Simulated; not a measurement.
The relaxed structure here is a generated cell of InSb: the first start was made by placing the elements on the sites of a structure type, and the end was not matched to a known phase here, so it may be hypothetical. Known forms of InSb include space group No. 216.

One stationary structure of InSb. Space group Pmmm (No. 47). Method: PBE (plane waves to 420 eV, PAW, scalar-relativistic).

```xyz
2
Lattice="3.0516 0.0000 0.0000 0.0000 3.2801 0.0000 0.0000 0.0000 5.7205" Properties=species:S:1:pos:R:3 pbc="T T T"
In     0.0000     1.6401     2.8602
Sb     0.0000     0.0000     0.0000
```

```yaml
volume_per_atom: 28.63 Å³
band_gap: zero (metallic)
Density of states at the Fermi level: about 0.49 states/eV/atom (0.05 eV Fermi–Dirac broadening, 15×14×8 k-mesh)
shortest_distances: In–In 3.05 Å; Sb–Sb 3.05 Å; In–Sb 3.30 Å
k-mesh: 15×14×8
```

Band energies at high-symmetry points (eV from the Fermi level; labels of this space group; no spin-orbit coupling), from −5 eV up to 2.8 eV:

| point | energies |
|---|---|
| Γ | -4.43 2.40 |
| X | -2.53 -2.06 -1.04 |
| S | -3.21 -3.11 -0.23 0.89 1.14 1.34 |
| Y | -2.26 -1.54 -1.38 0.36 |
| Z | 0.13 1.20 2.75 |
| U | -4.72 -4.64 -2.24 |
| R | -3.08 -2.77 -1.36 -0.86 0.10 2.82 |
| T | -4.67 -3.85 2.53 |

No spin polarisation in the result.

The run could not lose the symmetry of its start, so the end can be a saddle point.
